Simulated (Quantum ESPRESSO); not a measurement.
```yaml
crystal:
  lattice:
    - [2.40127, 1.38637, 4.15377]
    - [-2.40127, 1.38637, 4.15377]
    - [0.00000, -2.77274, 4.15377]
  atoms:
    - { symbol: Li, position: [0.50000, 0.50000, 0.50000] }
    - { symbol: P, position: [0.00000, 0.00000, 0.00000] }
    - { symbol: F, position: [0.67392, 0.88306, 0.21864] }
    - { symbol: F, position: [0.32608, 0.11694, 0.78136] }
    - { symbol: F, position: [0.21864, 0.67392, 0.88306] }
    - { symbol: F, position: [0.78136, 0.32608, 0.11694] }
    - { symbol: F, position: [0.88306, 0.21864, 0.67392] }
    - { symbol: F, position: [0.11694, 0.78136, 0.32608] }
```
The cell comes from the Materials Project (a computed structure). It is LiPF6 in R-3; whether this form has been observed was not checked. Stability against distortions was not tested. Forces on the atoms reach 0.46 eV/Å at this level.

A lattice sum over point charges, one formal value an element (Li +1, P +5, F -1), with no Sternheimer factor, costs far less than a self-consistent run. Taken along the main axis of each site's self-consistent tensor, it gives:

```json
[
 {"site": "F (atoms 3, 4, 5, 6, 7, 8)", "V along that axis, point charges (a.u.)": "0.337"}
]
```

Problem. How do the values of PBE PAW (JTH datasets; density from pw.x of a modified build of Quantum ESPRESSO, gradients reconstructed from it by a script) compare?

Solution. 
| site | Vzz, PAW (a.u.) | PAW over point charges |
|---|---|---|
| F | 2.073 | 6.2 |
  Cores are frozen. Against all-electron runs on small test molecules, this scheme's |Vzz| missed by −6 to +4 % (−29 % in KF) on F.
